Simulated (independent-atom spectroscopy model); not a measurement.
Model calculation of the angle-resolved photoelectron peak ratio of a uniform film on a substrate, with effective attenuation lengths from TPP-2M inelastic mean free paths (nominal band gaps) corrected for elastic scattering by the single-scattering albedo, Dirac-Hartree-Slater cross sections, magic-angle geometry in the dipole approximation. Angles are from the surface normal. Film Ni (7.94 g/cm³) on GaAs (5.32 g/cm³), photon energy 1486.7 eV, peaks Ni 2p3/2 (film) and Ga 2p3/2 (substrate).

Attenuation lengths: 0.873 nm for the film peak in the film, 0.578 nm for the substrate peak in the film and 0.826 nm in the substrate.

Problem. The model is R = R∞·[1 − exp(−d/(L_f cos θ))]/exp(−d/(L_s cos θ)), with L_f and L_s the lengths of the film and substrate peaks in the film, and R∞ = 2.585 the ratio of the two bulk signals. How thick is the film?

| emission angle (°) | film/substrate ratio |
| --- | --- |
| 0 | 4.92 |
| 10 | 5.06 |
| 20 | 5.53 |
| 30 | 6.51 |
| 40 | 8.41 |
| 45 | 10.0 |
| 50 | 12.5 |
| 55 | 16.7 |

Solution. d = 0.71 nm. At normal emission 1 − exp(−d/L_f) = 0.557 and exp(−d/L_s) = 0.293, which gives R ≈ 4.92.
